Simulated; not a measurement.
A run. Input:

Input:
```yaml
crystal:
  lattice:
    - [3.2699245524, -2.0655038895, 0.0]
    - [3.2699245524, 2.0655038895, 0.0]
    - [0.0, 0.0, 8.2768427675]
  atoms:
    - { symbol: Cl, position: [0.6191283418, 0.3808716582, 0.3940551018] }
    - { symbol: Cl, position: [0.8808716582, 0.1191283418, 0.8940551018] }
    - { symbol: Cl, position: [0.1191283418, 0.8808716582, 0.1059448982] }
    - { symbol: Cl, position: [0.3808716582, 0.6191283418, 0.6059448982] }
kpoints:
  mp_grid: { grid: [8, 8, 4] }
hamiltonian:
  xc: r2scan
  pseudopotentials: { kind: paw }
scf:
  occupations: { method: gaussian, width: 0.01 }
relax:
  f_tol: 0.01
  max_steps: 60
  cell: { stress_tol: 0.008 }
output: { eigenvalues: true }
```

Output (shortened):

```
Pseudopotential: Cl, paw, valence charge 7
Functional definition: r2SCAN
Crystal: 4 atoms, lattice volume = 111.804 Å³
Basis set: ecut = 500 eV, 2819 PW (Γ), exchange–correlation on 120×120×256 points (64 copies of the dense FFT grid, shifted against one another)
Bands: 18, of which v1, the nominal top of the filled ones, is band 14 counted from 1 (13 counted from 0)
Symmetry: 8 space group operations
Space group: Cmce (ITA 64), of the structure as read, at distance tolerance 4.8e-5 Å
k-points: 63 of 256
SCF iter   1: F=—  HF=-4334.493140 eV  |F-HF|=—  |Δ(HF+E_count)|=         —  Δρ=5.44e-3  dr2=2.46e-2  dr2_τ=7.18e-2  ethr=1.77e-3  ⟨swp⟩=7.0  Hψ=6761  notcnv=0
preconditioner: auto → Resta (q_TF=auto, 2.166 Å⁻¹)
SCF iter   2: F=—  HF=-4334.501721 eV  |F-HF|=—  |Δ(HF+E_count)|=   8.58e-3  Δρ=2.64e-3  dr2=4.59e-3  dr2_τ=1.59e-4  ethr=8.78e-5  ⟨swp⟩=2.2  Hψ=2468  notcnv=0
SCF iter   3: F=—  HF=-4334.500490 eV  |F-HF|=—  |Δ(HF+E_count)|=   1.23e-3  Δρ=3.87e-4  dr2=5.62e-5  dr2_τ=7.51e-6  ethr=1.64e-5  ⟨swp⟩=2.0  Hψ=2017  notcnv=0
SCF iter   4: F=—  HF=-4334.500560 eV  |F-HF|=—  |Δ(HF+E_count)|=   7.08e-5  Δρ=6.36e-5  dr2=3.08e-6  dr2_τ=2.94e-7  ethr=2.01e-7  ⟨swp⟩=2.1  Hψ=2245  notcnv=0
iter 5 did not close the SCF: its close was put off for the readings that it lacked (scf_convergence_deferred on its scf_iter line)
SCF iter   5: F=-4334.500563 eV  HF=-4334.500563 eV  |F-HF|=1.07e-7  |Δ(HF+E_count)|=   2.41e-6  Δρ=9.53e-6  dr2=6.09e-8  dr2_τ=7.28e-9  ethr=1.10e-8  ⟨swp⟩=2.0  Hψ=1870  notcnv=0
SCF iter   6: F=-4334.500563 eV  HF=-4334.500563 eV  |F-HF|=3.87e-9  |Δ(HF+E_count)|=   1.16e-7  Δρ=1.40e-6  dr2=1.59e-9  dr2_τ=2.63e-10  ethr=2.18e-10  ⟨swp⟩=2.6  Hψ=4282  notcnv=0
SCF 1 converged in 6 iterations: F = -4334.500563 eV  dr2 = 1.59e-9
relax step   1: F+E_penalty+E_count = -4334.50056301 eV  Δ(F+E_penalty+E_count) = +0.000e0 eV  max|allowed force component| = 1.540e-3 eV/Å  Δτ_max = 0.0000 Å  P = -0.004 GPa  Ω = 111.804 Å³  (6 SCF iters, dr2 threshold 1.00e-7 eV, accepted)
Crystal: 4 atoms, lattice volume = 111.804 Å³
iter 1 solved again at ethr=3.77e-7 eV; its pass at ethr=3.10e-3 eV (dr2=1.06e-4 eV) is discarded
SCF iter   1: F=—  HF=-4334.500561 eV  |F-HF|=—  |Δ(HF+E_count)|=         —  Δρ=1.63e-6  dr2=2.57e-9  dr2_τ=3.77e-10  ethr=3.77e-7  ⟨swp⟩=3.0  Hψ=10006  notcnv=0
preconditioner: auto → Resta (q_TF=auto, 2.166 Å⁻¹)
SCF iter   2: F=—  HF=-4334.500563 eV  |F-HF|=—  |Δ(HF+E_count)|=   2.47e-6  Δρ=8.86e-7  dr2=9.95e-10  dr2_τ=6.82e-11  ethr=9.16e-12  ⟨swp⟩=3.0  Hψ=2646  notcnv=0
SCF iter   3: F=—  HF=-4334.500563 eV  |F-HF|=—  |Δ(HF+E_count)|=  6.16e-10  Δρ=5.32e-7  dr2=3.18e-10  dr2_τ=1.09e-11  ethr=3.55e-12  ⟨swp⟩=2.0  Hψ=1764  notcnv=0
SCF iter   4: F=—  HF=-4334.500563 eV  |F-HF|=—  |Δ(HF+E_count)|=  4.78e-10  Δρ=9.69e-8  dr2=1.50e-11  dr2_τ=8.24e-13  ethr=1.14e-12  ⟨swp⟩=2.0  Hψ=1890  notcnv=0
SCF iter   5: F=—  HF=-4334.500563 eV  |F-HF|=—  |Δ(HF+E_count)|=    0.00e0  Δρ=4.03e-8  dr2=2.66e-12  dr2_τ=7.40e-14  ethr=1.00e-12  ⟨swp⟩=1.0  Hψ=1134  notcnv=0
SCF iter   6: F=-4334.500563 eV  HF=-4334.500563 eV  |F-HF|=9.09e-13  |Δ(HF+E_count)|=  2.73e-12  Δρ=7.22e-9  dr2=9.12e-14  dr2_τ=3.86e-15  ethr=1.00e-12  ⟨swp⟩=5.0  Hψ=4625  notcnv=0
SCF 2 converged in 6 iterations: F = -4334.500563 eV  dr2 = 9.12e-14
relax step   2: F+E_penalty+E_count = -4334.50056301 eV  Δ(F+E_penalty+E_count) = -4.657e-10 eV  max|allowed force component| = 1.537e-3 eV/Å  Δτ_max = 0.0000 Å  P = -0.004 GPa  Ω = 111.804 Å³  stress off target by 4.96e-3 GPa  SCF on the basis re-selected at …
basis re-selected at this cell: Δ(F+E_penalty+E_count) = -4.657e-10 eV, ΔP =  0.000 GPa vs the last step
the relaxation is at rest under the 8 symmetry operations that the run kept from its start: a minimum is not shown …
SCF converged after 6 iterations
Stability not checked: this state was not tested for a lower state beside it, because too few of the mixer's solves of this state at the end of the SCF gave a …
Free energy (F): -4334.500563 eV
Harris-Foulkes:  -4334.500563 eV  (|F-HF|=9.09e-13)
Internal energy: -4334.500563 eV  (E = F + TS)
E sigma→0 (E₀):  -4334.500563 eV
Fermi energy:    1.770407 eV
--- Per-component energies (eV) ---
  E_band       = -158.353365
  E_kinetic    = 636.707945
  E_local      = -1091.423794  (includes V_loc(G=0)·N_el)
  E_nonlocal   = 113.936190
  E_hartree    = 333.160714
  E_xc         = -411.772495
  E_vxc        = -532.748562  (∫ρ·V_xc dr)
  E_paw        = -2664.518791  (= ΣΔE_a)
  E_vpaw       = 20.339548  (= ΣTr[D̂ρ^β])
  E_aug_tail   = 0.000146  (compensation charges beyond the density's cutoff)
  E_vtau       = 28.513726  (kinetic-family band-sum trace: ∫τ·v_τ [+ j·A + Jᵃ·Aᵃ] dr)
  E_ewald      = -1250.044852
  E_core_change = -0.545627  (= ΣΔE_core)
  E_smearing   =  0.000000  (= −TS)
  E_closure    = 0.000000  (closes the sum)
  Σ components = -4334.500563   (vs F -4334.500563, Δ=0.00e0)
  [band-id]    e_kinetic+e_local+e_nonlocal+2·e_hartree+e_vxc+e_vpaw+e_augmentation_tail+e_vtau = -158.353371   (vs E_band -158.353365, Δ=-5.60e-6)
--- Forces (eV/Å), atoms counted from 1 ---
  atom   1  Cl     0.00000000     0.00002530     0.00153745
  atom   2  Cl     0.00000000    -0.00002530     0.00153745
  atom   3  Cl     0.00000000     0.00002530    -0.00153745
  atom   4  Cl     0.00000000    -0.00002530    -0.00153745
  max |Σ_I F_I| component: 6.94e-18 eV/Å
--- Stress (GPa, compression-positive) ---
       -0.002476       0.000000       0.000000
        0.000000      -0.003242       0.000000
        0.000000       0.000000      -0.004960
  P = ⅓ Tr σ = -0.0036 GPa (-0.036 kbar)
--- Band table (eV; the first three rows and the last of 63) ---
  k-point 0: bands = ["-17.0774", "-16.7948", "-12.9637", "-12.1412", "-5.3685", "-4.0707", "-2.3054", "-2.1979", "-2.0581", "-1.9385", "-0.4094", "0.1037", "0.3121", "0.4528", "3.0880", "4.0178", "7.8473", "8.0795"]
  k-point 1: bands = ["-17.0402", "-16.8410", "-12.8465", "-12.2669", "-5.1962", "-4.2975", "-2.2389", "-2.1219", "-2.0414", "-1.9569", "-0.4069", "-0.0185", "0.3337", "0.4332", "3.2023", "3.8503", "8.0048", "8.1995"]
  k-point 2: bands = ["-16.9450", "-16.9450", "-12.5609", "-12.5609", "-4.7693", "-4.7693", "-2.1159", "-2.1159", "-2.0001", "-2.0001", "-0.2701", "-0.2701", "0.3845", "0.3845", "3.5010", "3.5010", "8.2420", "8.2420"]
  k-point 62: bands = ["-16.7629", "-16.7629", "-12.4364", "-12.4364", "-4.7109", "-4.7109", "-3.4521", "-3.4521", "-2.3918", "-2.3918", "-0.3705", "-0.3705", "-0.2895", "-0.2895", "3.4553", "3.4553", "9.8622", "9.8622"]
--- Relaxed structure (1 steps of the walk, 1 accepted, 1 SCFs on fresh bases) ---
  F+E_penalty+E_count = -4334.50056301 eV   max|allowed force component| = 1.537e-3 eV/Å   (the final SCF, on the basis selected at the relaxed cell)
  cell:  # Å, volume = 111.8043 Å³
    - [3.2699245524, -2.0655038895, 0.0]
    - [3.2699245524, 2.0655038895, 0.0]
    - [0.0, 0.0, 8.2768427675]
  atoms:
    - { symbol: Cl, position: [0.6191283418, 0.3808716582, 0.3940551018] }
    - { symbol: Cl, position: [0.8808716582, 0.11912834179999993, 0.8940551018] }
    - { symbol: Cl, position: [0.11912834179999993, 0.8808716582, 0.10594489820000001] }
    - { symbol: Cl, position: [0.3808716582, 0.6191283418, 0.6059448982] }
```

Cost: about 40 core-seconds (a rough figure) on shared cores.

The r²SCAN relaxation kept the symmetry of its start. The substance is a gas or liquid at ambient conditions; this is its low-temperature solid. A crystal of weakly bound units computed without a dispersion correction: the cell and the soft elastic constants depend strongly on that.

Potentials: the later of the program's two PAW sets.

The program is a plane-wave DFT code.
